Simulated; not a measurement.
**CmIr, relaxed from a CuAu-type start to space group Pm-3m (read at 0.02 Å)**

Level of theory: DFT, r²SCAN, scalar-relativistic, collinear spin; plane waves to 500 eV with PAW datasets, Γ-centred 10×10×10 mesh, 0.05 eV Gaussian smearing; PAW files: the program's generated set soft_2.

```yaml
crystal:
  lattice:
    - [3.47397, 0.00000, 0.00000]
    - [0.00000, 3.47397, 0.00000]
    - [0.00000, 0.00000, 3.47856]
  atoms:
    - { symbol: Cm, position: [0.00000, 0.00000, 0.00000] }
    - { symbol: Ir, position: [0.50000, 0.50000, 0.50000] }
```

The start was a prototype's sites filled with these elements, not a measured cell.

Magnetic state: ferromagnetic, site spin moments Cm 6.84; Ir -0.43 μB.

**Question.** Which orbitals carry the states at the Fermi level, and how many states are there?

**Answer.** Within 0.1 eV of it: Ir 5d 57 %, Cm 6d 23 % (shares among the projected shells; no valence p shell of Ir is among them; no valence p shell of Cm is among them). The density of states at the Fermi level is about 0.59 states/eV per cell, averaged over 0.3 eV.

Density of states (tetrahedra, averaged over 0.3 eV; states/eV per cell of 2 atoms; energy in eV from the Fermi level; projections on Löwdin-orthogonalised atomic orbitals, summed over sites):

```tsv
E	total	Cm 5f up	Cm 5f down	Ir 5d down	Ir 5d up	Cm 6d up
-6.70	0.1	0.0	0.0	0.0	0.0	0.0
-6.40	0.1	0.0	0.0	0.0	0.0	0.0
-6.10	0.2	0.0	0.0	0.0	0.0	0.0
-5.80	0.2	0.0	0.0	0.0	0.0	0.0
-5.50	0.2	0.0	0.0	0.0	0.0	0.0
-5.20	0.4	0.0	0.0	0.0	0.0	0.1
-4.90	1.0	0.0	0.0	0.1	0.1	0.2
-4.60	1.3	0.1	0.0	0.2	0.2	0.2
-4.30	2.2	0.3	0.0	0.3	0.6	0.4
-4.00	3.4	0.7	0.0	0.6	0.9	0.4
-3.70	3.6	1.0	0.0	1.1	0.6	0.3
-3.40	7.1	4.0	0.0	1.1	1.1	0.3
-3.10	10.5	8.1	0.0	0.7	0.9	0.4
-2.80	8.3	5.2	0.0	1.9	0.4	0.2
-2.50	4.6	1.5	0.0	1.3	1.0	0.3
-2.20	5.0	0.6	0.1	2.6	1.1	0.3
-1.90	4.8	0.6	0.1	2.1	1.2	0.3
-1.60	2.7	0.5	0.0	0.5	1.3	0.2
-1.30	2.6	0.4	0.0	0.4	1.2	0.2
-1.00	2.3	0.3	0.0	0.4	1.1	0.2
-0.70	1.5	0.1	0.0	0.4	0.4	0.2
-0.40	0.7	0.0	0.0	0.1	0.3	0.1
-0.10	0.5	0.0	0.0	0.1	0.2	0.1
0.20	0.6	0.0	0.0	0.1	0.2	0.0
0.50	1.1	0.0	0.1	0.1	0.4	0.2
0.80	1.2	0.0	0.1	0.1	0.3	0.2
1.10	1.5	0.0	0.3	0.1	0.3	0.3
1.40	2.0	0.0	0.6	0.1	0.3	0.4
1.70	2.4	0.0	1.0	0.1	0.2	0.4
2.00	5.4	0.0	4.0	0.1	0.2	0.5
2.30	7.7	0.0	6.0	0.2	0.2	0.7
2.60	8.5	0.0	6.9	0.2	0.2	0.7
2.90	4.0	0.0	2.2	0.2	0.2	0.7
3.20	2.2	0.0	0.4	0.1	0.2	0.7
3.50	1.7	0.0	0.2	0.1	0.1	0.4
3.80	1.8	0.0	0.1	0.1	0.1	0.5
4.10	1.0	0.0	0.1	0.0	0.1	0.4
```

Without a U the 5f levels of Cm lie too near the Fermi level, so their share of the states there, and what hangs on it, is overstated. These numbers lack spin–orbit coupling. The run wasn't fully tested for a lower electronic state. Site moments are of spin, integrated over atomic spheres. The moments were started parallel, and the real magnetic order may be another.

Time and hardware: the run behind this (2 atoms in its input, 2 SCF iterations) needed 64 s of wall time on 2 threads (processor not recorded). The program was a development build.
